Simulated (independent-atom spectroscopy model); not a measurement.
Simulated ion backscattering from a thin film (Rutherford cross sections with L'Ecuyer screening, mean atomic weights, no energy loss or resonances); ideal resolution, and atoms about as light as the ion give no peak. Conditions: 2 MeV ⁴He ions, scattering angle 150°.

Question: Which composition gives this spectrum?

```csv
energy (keV),relative intensity
1552,6.1
1756,100.0
1821,35.1
```

In this model the signal per atom, relative to the largest, is 0.173 for the peak at 1552, 0.570 for the peak at 1756, 1.00 for the peak at 1821.

A. Tb₆InCo₂
B. TbInCo₂
C. Tb₂In₈Co
D. TbIn₅Co

Answer: D. Assignments: 1552 Co, 1756 In, 1821 Tb. Intensity over signal per atom gives Co 6.1/0.173 ≈ 35, In 100.0/0.570 ≈ 180, Tb 35.1/1.00 ≈ 35, in the ratio 1 : 5 : 1.
